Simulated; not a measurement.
A run. Input:

Input:
```yaml
crystal:
  lattice:
    - [-3.4777939178, 3.4777939178, 3.4777939178]
    - [3.4777939178, -3.4777939178, 3.4777939178]
    - [3.4777939178, 3.4777939178, -3.4777939178]
  atoms:
    - { symbol: Li, position: [0.0098801841, 0.5, 0.0] }
    - { symbol: Li, position: [0.5, 0.0, 0.5098801841] }
    - { symbol: Li, position: [0.0, 0.0098801841, 0.5] }
    - { symbol: Li, position: [0.9901198159, 0.9901198159, 0.9901198159] }
    - { symbol: Li, position: [0.4901198159, 0.4901198159, 0.4901198159] }
    - { symbol: Li, position: [0.0, 0.5098801841, 0.5] }
    - { symbol: Li, position: [0.5, 0.0, 0.0098801841] }
    - { symbol: Li, position: [0.5098801841, 0.5, 0.0] }
kpoints:
  mp_grid: { grid: [8, 8, 8] }
hamiltonian:
  xc: r2scan
  pseudopotentials: { kind: paw }
scf:
  occupations: { method: gaussian, width: 0.1 }
relax:
  f_tol: 0.01
  max_steps: 60
  cell: { stress_tol: 0.008 }
output: { eigenvalues: true }
```

Output (shortened):

```
Pseudopotential: Li, paw, valence charge 3
Functional definition: r2SCAN
Crystal: 8 atoms, lattice volume = 168.256 Å³
Basis set: ecut = 500 eV, 4213 PW (Γ), exchange–correlation on 180×180×180 points (64 copies of the dense FFT grid, shifted against one another)
Bands: 20, of which v1, the nominal top of the filled ones, is band 12 counted from 1 (11 counted from 0)
Symmetry: 24 space group operations
Space group: I-43d (ITA 220), of the structure as read, at distance tolerance 5.5e-5 Å
k-points: 29 of 512 (time reversal used)
SCF iter   1: F=—  HF=-1641.082039 eV  |F-HF|=—  |Δ(HF+E_count)|=         —  Δρ=2.27e-3  dr2=2.57e-3  dr2_τ=2.52e-3  ethr=1.77e-3  ⟨swp⟩=5.2  Hψ=2469  notcnv=0
preconditioner: auto → Kerker (q_TF=auto, 1.972 Å⁻¹)
SCF iter   2: F=—  HF=-1641.079871 eV  |F-HF|=—  |Δ(HF+E_count)|=   2.17e-3  Δρ=1.17e-3  dr2=8.34e-4  dr2_τ=6.76e-5  ethr=1.07e-5  ⟨swp⟩=2.0  Hψ=1327  notcnv=0  defer=65
SCF iter   3: F=—  HF=-1641.080131 eV  |F-HF|=—  |Δ(HF+E_count)|=   2.60e-4  Δρ=1.96e-4  dr2=5.72e-5  dr2_τ=3.99e-6  ethr=3.48e-6  ⟨swp⟩=2.0  Hψ=864  notcnv=0  defer=65
SCF iter   4: F=—  HF=-1641.080180 eV  |F-HF|=—  |Δ(HF+E_count)|=   4.88e-5  Δρ=2.42e-5  dr2=1.27e-6  dr2_τ=2.09e-7  ethr=2.38e-7  ⟨swp⟩=2.0  Hψ=860  notcnv=0  defer=65
SCF iter   5: F=—  HF=-1641.080186 eV  |F-HF|=—  |Δ(HF+E_count)|=   5.86e-6  Δρ=9.41e-6  dr2=1.06e-7  dr2_τ=5.34e-9  ethr=5.28e-9  ⟨swp⟩=2.0  Hψ=871  notcnv=0  defer=65
SCF iter   6: F=-1641.080186 eV  HF=-1641.080186 eV  |F-HF|=2.33e-8  |Δ(HF+E_count)|=   6.73e-8  Δρ=3.18e-6  dr2=1.26e-8  dr2_τ=8.24e-10  ethr=4.17e-10  ⟨swp⟩=6.5  Hψ=2147  notcnv=0
SCF 1 converged in 6 iterations: F = -1641.080186 eV  dr2 = 1.26e-8
relax step   1: F+E_penalty+E_count = -1641.08018556 eV  Δ(F+E_penalty+E_count) = +0.000e0 eV  max|allowed force component| = 1.845e-3 eV/Å  Δτ_max = 0.0000 Å  P = -0.009 GPa  Ω = 168.256 Å³  (6 SCF iters, dr2 threshold 1.00e-7 eV, accepted)
Crystal: 8 atoms, lattice volume = 168.179 Å³
iter 1 solved again at ethr=1.33e-8 eV; its pass at ethr=3.10e-3 eV (dr2=3.18e-6 eV) is discarded
SCF iter   1: F=—  HF=-1641.079826 eV  |F-HF|=—  |Δ(HF+E_count)|=         —  Δρ=4.36e-5  dr2=3.18e-6  dr2_τ=7.55e-5  ethr=1.33e-8  ⟨swp⟩=3.0  Hψ=3041  notcnv=0
preconditioner: auto → Kerker (q_TF=auto, 1.972 Å⁻¹)
SCF iter   2: F=—  HF=-1641.080292 eV  |F-HF|=—  |Δ(HF+E_count)|=   4.66e-4  Δρ=2.47e-5  dr2=1.74e-6  dr2_τ=1.38e-7  ethr=1.32e-8  ⟨swp⟩=2.0  Hψ=944  notcnv=0
SCF iter   3: F=—  HF=-1641.080300 eV  |F-HF|=—  |Δ(HF+E_count)|=   7.27e-6  Δρ=1.07e-5  dr2=1.96e-7  dr2_τ=5.80e-8  ethr=7.23e-9  ⟨swp⟩=2.0  Hψ=934  notcnv=0
SCF iter   4: F=—  HF=-1641.080300 eV  |F-HF|=—  |Δ(HF+E_count)|=   2.47e-7  Δρ=6.00e-6  dr2=2.40e-8  dr2_τ=1.09e-8  ethr=8.15e-10  ⟨swp⟩=2.2  Hψ=769  notcnv=0
SCF iter   5: F=—  HF=-1641.080300 eV  |F-HF|=—  |Δ(HF+E_count)|=   9.32e-8  Δρ=2.21e-6  dr2=3.61e-9  dr2_τ=9.74e-10  ethr=1.00e-10  ⟨swp⟩=2.0  Hψ=930  notcnv=0
SCF iter   6: F=-1641.080300 eV  HF=-1641.080300 eV  |F-HF|=4.74e-10  |Δ(HF+E_count)|=   9.44e-9  Δρ=4.53e-7  dr2=1.73e-10  dr2_τ=4.72e-11  ethr=1.00e-12  ⟨swp⟩=2.1  Hψ=1788  notcnv=0
SCF 2 converged in 6 iterations: F = -1641.080300 eV  dr2 = 1.73e-10
relax step   2: F+E_penalty+E_count = -1641.08029989 eV  Δ(F+E_penalty+E_count) = -1.143e-4 eV  max|allowed force component| = 1.679e-3 eV/Å  Δτ_max = 0.0045 Å  P = -0.003 GPa  Ω = 168.179 Å³  energy of the carried Pulay correction = +1.972e-6 eV  (6 SCF …
Crystal: 8 atoms, lattice volume = 168.197 Å³
iter 1 solved again at ethr=1.39e-6 eV; its pass at ethr=3.10e-3 eV (dr2=3.34e-4 eV) is discarded
SCF iter   1: F=—  HF=-1641.030512 eV  |F-HF|=—  |Δ(HF+E_count)|=         —  Δρ=4.32e-4  dr2=3.33e-4  dr2_τ=7.85e-3  ethr=1.39e-6  ⟨swp⟩=1.9  Hψ=3230  notcnv=0
preconditioner: auto → Kerker (q_TF=auto, 1.972 Å⁻¹)
SCF iter   2: F=—  HF=-1641.080798 eV  |F-HF|=—  |Δ(HF+E_count)|=   5.03e-2  Δρ=2.53e-4  dr2=1.79e-4  dr2_τ=1.41e-5  ethr=1.39e-6  ⟨swp⟩=2.0  Hψ=1160  notcnv=0
SCF iter   3: F=—  HF=-1641.080853 eV  |F-HF|=—  |Δ(HF+E_count)|=   5.42e-5  Δρ=1.01e-4  dr2=1.75e-5  dr2_τ=6.48e-6  ethr=7.47e-7  ⟨swp⟩=2.0  Hψ=934  notcnv=0
SCF iter   4: F=—  HF=-1641.080884 eV  |F-HF|=—  |Δ(HF+E_count)|=   3.15e-5  Δρ=5.50e-5  dr2=2.17e-6  dr2_τ=1.05e-6  ethr=7.29e-8  ⟨swp⟩=3.0  Hψ=934  notcnv=0
SCF iter   5: F=—  HF=-1641.080904 eV  |F-HF|=—  |Δ(HF+E_count)|=   1.95e-5  Δρ=1.99e-5  dr2=3.37e-7  dr2_τ=8.64e-8  ethr=9.03e-9  ⟨swp⟩=2.0  Hψ=933  notcnv=0
SCF iter   6: F=—  HF=-1641.080905 eV  |F-HF|=—  |Δ(HF+E_count)|=   8.62e-7  Δρ=5.27e-6  dr2=2.60e-8  dr2_τ=8.74e-9  ethr=1.40e-9  ⟨swp⟩=2.0  Hψ=936  notcnv=0
SCF iter   7: F=—  HF=-1641.080905 eV  |F-HF|=—  |Δ(HF+E_count)|=   8.99e-8  Δρ=1.15e-6  dr2=1.23e-9  dr2_τ=3.39e-10  ethr=1.08e-10  ⟨swp⟩=2.0  Hψ=932  notcnv=0
SCF iter   8: F=—  HF=-1641.080905 eV  |F-HF|=—  |Δ(HF+E_count)|=   3.53e-9  Δρ=1.95e-7  dr2=4.17e-11  dr2_τ=9.32e-12  ethr=5.11e-12  ⟨swp⟩=2.0  Hψ=934  notcnv=0
SCF iter  10: F=-1641.080905 eV  HF=-1641.080905 eV  |F-HF|=2.27e-13  |Δ(HF+E_count)|=  2.30e-11  Δρ=3.01e-9  dr2=9.06e-15  dr2_τ=2.40e-15  ethr=1.00e-12  ⟨swp⟩=4.2  Hψ=1817  notcnv=0
SCF 3 converged in 10 iterations: F = -1641.080905 eV  dr2 = 9.06e-15
relax step   3: F+E_penalty+E_count = -1641.08090460 eV  Δ(F+E_penalty+E_count) = -6.047e-4 eV  max|allowed force component| = 2.585e-4 eV/Å  Δτ_max = 0.0460 Å  P = -0.002 GPa  Ω = 168.197 Å³  energy of the carried Pulay correction = +1.504e-6 eV  (10 SCF iters, accepted)
Crystal: 8 atoms, lattice volume = 168.197 Å³
iter 1 solved again at ethr=5.67e-10 eV; its pass at ethr=3.10e-3 eV (dr2=1.36e-7 eV) is discarded
SCF iter   1: F=—  HF=-1641.080904 eV  |F-HF|=—  |Δ(HF+E_count)|=         —  Δρ=3.06e-8  dr2=1.85e-13  dr2_τ=8.47e-13  ethr=5.67e-10  ⟨swp⟩=3.2  Hψ=4038  notcnv=0
preconditioner: auto → Kerker (q_TF=auto, 1.972 Å⁻¹)
SCF iter   2: F=-1641.080904 eV  HF=-1641.080904 eV  |F-HF|=6.82e-13  |Δ(HF+E_count)|=  5.58e-10  Δρ=1.54e-8  dr2=4.70e-14  dr2_τ=2.26e-14  ethr=1.00e-12  ⟨swp⟩=6.2  Hψ=2309  notcnv=0
SCF 4 converged in 2 iterations: F = -1641.080904 eV  dr2 = 4.70e-14
relax step   4: F+E_penalty+E_count = -1641.08090413 eV  Δ(F+E_penalty+E_count) = +4.675e-7 eV  max|allowed force component| = 2.586e-4 eV/Å  Δτ_max = 0.0000 Å  P = -0.002 GPa  Ω = 168.197 Å³  stress off target by 1.87e-3 GPa  SCF on the basis re-selected at …
basis re-selected at this cell: Δ(F+E_penalty+E_count) = +4.675e-7 eV, ΔP = +0.000 GPa vs the last step
the relaxation is at rest under the 24 symmetry operations that the run kept from its start: a minimum is not shown …
SCF converged after 2 iterations
Stability not checked: this state was not tested for a lower state beside it, because too few of the mixer's solves of this state at the end of the SCF gave a …
Free energy (F): -1641.080904 eV
Harris-Foulkes:  -1641.080904 eV  (|F-HF|=6.82e-13)
Internal energy: -1641.059466 eV  (E = F + TS)
E sigma→0 (E₀):  -1641.070185 eV
Entropy (-TS):   -0.021438 eV (-2.680 meV/atom)
Fermi energy:    0.945179 eV
--- Per-component energies (eV) ---
  E_band       = -759.343243
  E_kinetic    = 168.957057
  E_local      = -1066.939961  (includes V_loc(G=0)·N_el)
  E_nonlocal   = -266.620487
  E_hartree    = 317.281179
  E_xc         = -76.689491
  E_vxc        = -109.267442  (∫ρ·V_xc dr)
  E_paw        = -174.533289  (= ΣΔE_a)
  E_vpaw       = -126.654160  (= ΣTr[D̂ρ^β])
  E_aug_tail   = -0.000783  (compensation charges beyond the density's cutoff)
  E_vtau       = 6.620178  (kinetic-family band-sum trace: ∫τ·v_τ [+ j·A + Jᵃ·Aᵃ] dr)
  E_ewald      = -542.513692
  E_smearing   = -0.021438  (= −TS)
  E_closure    =  0.000000  (closes the sum)
  Σ components = -1641.080904   (vs F -1641.080904, Δ=0.00e0)
  [band-id]    e_kinetic+e_local+e_nonlocal+2·e_hartree+e_vxc+e_vpaw+e_augmentation_tail+e_vtau = -759.343239   (vs E_band -759.343243, Δ=4.06e-6)
--- Forces (eV/Å), atoms counted from 1 ---
  atom   1  Li     0.00025859    -0.00025859    -0.00025859
  atom   2  Li    -0.00025859    -0.00025859     0.00025859
  atom   3  Li    -0.00025859     0.00025859    -0.00025859
  atom   4  Li     0.00025859     0.00025859     0.00025859
  atom   5  Li     0.00025859     0.00025859     0.00025859
  atom   6  Li    -0.00025859     0.00025859    -0.00025859
  atom   7  Li    -0.00025859    -0.00025859     0.00025859
  atom   8  Li     0.00025859    -0.00025859    -0.00025859
  max |Σ_I F_I| component: 7.59e-19 eV/Å
--- Stress (GPa, compression-positive) ---
       -0.001875       0.000000       0.000000
        0.000000      -0.001875       0.000000
        0.000000       0.000000      -0.001875
  P = ⅓ Tr σ = -0.0019 GPa (-0.019 kbar)
--- Band table (eV; the first three rows and the last of 29) ---
  k-point 0: bands = ["-47.2006", "-47.1829", "-47.1829", "-47.1829", "-47.1829", "-47.1829", "-47.1829", "-47.1708", "-2.9205", "1.2548", "1.2548", "1.2548", "1.2548", "1.2548", "1.2549", "4.2992", "4.2992", "4.2992", "4.2995", "4.2995"]
  k-point 1: bands = ["-47.1999", "-47.1836", "-47.1829", "-47.1829", "-47.1829", "-47.1829", "-47.1824", "-47.1713", "-2.8398", "0.7864", "1.1927", "1.1928", "1.1970", "1.1970", "1.3575", "4.3398", "4.5016", "4.5017", "4.5020", "4.5022"]
  k-point 2: bands = ["-47.1980", "-47.1855", "-47.1829", "-47.1829", "-47.1829", "-47.1829", "-47.1811", "-47.1726", "-2.5978", "-0.0772", "1.0635", "1.0635", "1.0708", "1.0708", "1.6652", "4.4645", "4.8919", "5.0405", "5.0414", "5.0430"]
  k-point 28: bands = ["-47.1843", "-47.1843", "-47.1843", "-47.1843", "-47.1843", "-47.1843", "-47.1815", "-47.1815", "-0.3018", "-0.3018", "-0.3018", "-0.3018", "-0.3018", "-0.3018", "4.5573", "4.5573", "4.5573", "4.5573", "4.5573", "4.5573"]
--- Relaxed structure (3 steps of the walk, 3 accepted, 1 SCFs on fresh bases) ---
  F+E_penalty+E_count = -1641.08090413 eV   max|allowed force component| = 2.586e-4 eV/Å   (the final SCF, on the basis selected at the relaxed cell)
  cell:  # Å, volume = 168.1975 Å³
    - [-3.4773880907071093, 3.4773880907071093, 3.4773880907071093]
    - [3.4773880907071093, -3.4773880907071093, 3.4773880907071093]
    - [3.4773880907071093, 3.4773880907071093, -3.4773880907071093]
  atoms:
    - { symbol: Li, position: [0.0015020741320616593, 0.5, -5.551115123125783e-17] }
    - { symbol: Li, position: [0.5000000000000001, 5.421010862427522e-19, 0.5015020741320618] }
    - { symbol: Li, position: [0.0, 0.0015020741320616593, 0.5] }
    - { symbol: Li, position: [0.9984979258679384, 0.9984979258679384, 0.9984979258679384] }
    - { symbol: Li, position: [0.4984979258679384, 0.4984979258679384, 0.4984979258679384] }
    - { symbol: Li, position: [0.0, 0.5015020741320618, 0.5000000000000001] }
    - { symbol: Li, position: [0.5, 5.551115123125783e-17, 0.0015020741320617148] }
    - { symbol: Li, position: [0.5015020741320618, 0.5000000000000001, 0.0] }
```

Cost: roughly 70 core-seconds on shared cores.

The cell lies within 0.08 Å of space group Im-3m (bcc (W type)), so the lower symmetry may be a remainder of the relaxation. Symmetry was held in the r²SCAN relaxation.

Potentials: the later of the program's two PAW sets.

The program is a plane-wave DFT code.
